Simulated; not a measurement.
From formation energies to a reaction energy: Cu2Ge3Mo

Level of theory: DFT PBE, scalar-relativistic, plane waves, PAW. Settings: cutoff 420 eV, Γ-centred meshes spaced at most about 0.3 Å⁻¹, and about 0.25 Å⁻¹ or finer for metals (2π included), Gaussian smearing. Spin is collinear in cells that carry moments; the others ran without spin or lost their moments.

Formation energies are uncorrected and refer to the elements' standard structures at the same level.

Temperature and zero-point effects are left out. The magnetic state reached may not be the lowest.

A trial structure of Cu2Ge3Mo (reached from: ErGa2Cu3 type (Cmmm); relaxed: space group Cmmm (No. 65), a = 4.825 Å, b = 8.400 Å, c = 4.737 Å) has a formation energy of 0.457 eV/atom. At its composition the lowest mixture among the elements and 5 reference phases computed alike (others may be missing) consists of these:

```csv
phase,source,ΔE_f (eV/atom)
Ge (solid),element,-0.003
Cu3Ge (Pmmn),Materials Project,-0.003
Ge2Mo (Pnma),COD,-0.162
```

The lowest database cell of Ge (-0.003) lies slightly below the reference, hence the non-zero entry.

Q: Write the balanced decomposition and find its energy per atom, per formula unit and per mole of formula units.

A: Balancing Cu, Ge and Mo gives 3 Cu2Ge3Mo → Ge + 2 Cu3Ge + 3 Ge2Mo. The left side holds 18 atoms, and the products take 1/18 (Ge), 8/18 (Cu3Ge) and 9/18 (Ge2Mo) of them. The mixture therefore lies at 1/18 × (-0.003) + 8/18 × (-0.003) + 9/18 × (-0.162) = -0.083 eV/atom. The reaction energy is -0.083 − (0.457) = -0.540 eV/atom. Times 6 atoms that is -3.240 eV per Cu2Ge3Mo, and times 96.485 it is -313 kJ per mole of Cu2Ge3Mo. Decomposition is downhill, so the trial structure is unstable against this mixture.
